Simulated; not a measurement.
The relaxed structure here is a generated cell of Mo: the first start was made by placing the elements on the sites of a structure type, and the end was not matched to a known phase here, so it may be hypothetical. Known forms of Mo include space group No. 229.

One stationary structure of Mo. Space group Pm-3m (No. 221), simple cubic type. Method: PBE (plane waves to 420 eV, PAW, scalar-relativistic).

Space group Pm-3m (No. 221); a = 2.599 Å, b = 2.599 Å, c = 2.599 Å, α = 90.00°, β = 90.00°, γ = 90.00°

| atom | site | symmetry | x | y | z |
|---|---|---|---|---|---|
| Mo | 1a | m-3m | 0.0000 | 0.0000 | 0.0000 |

* **Volume per atom**: 17.55 Å³
* **Band gap**: no gap (metallic)
* **Density of states at the Fermi level**: about 1.3 states/eV/atom (0.05 eV Fermi–Dirac broadening, 18×18×18 k-mesh)
* **Shortest distances**: Mo–Mo 2.60 Å
* **k-mesh**: 18×18×18

Band energies at high-symmetry points (eV from the Fermi level; labels of this space group; no spin-orbit coupling), from −5 eV up to 3.5 eV:

```json
[
 {"point": "Γ", "energies": "-4.19 -4.19"},
 {"point": "X", "energies": "-3.50 -3.30 0.07 0.61 0.61"},
 {"point": "M", "energies": "-2.28 1.26 1.26"},
 {"point": "R", "energies": "-3.75 -3.75 -3.75"}
]
```

No spin polarisation in the result.

The run could not lower the symmetry of its start; a shaken copy of this end point relaxes with PBE to Im-3m (No. 229), 1.15 eV/atom lower.
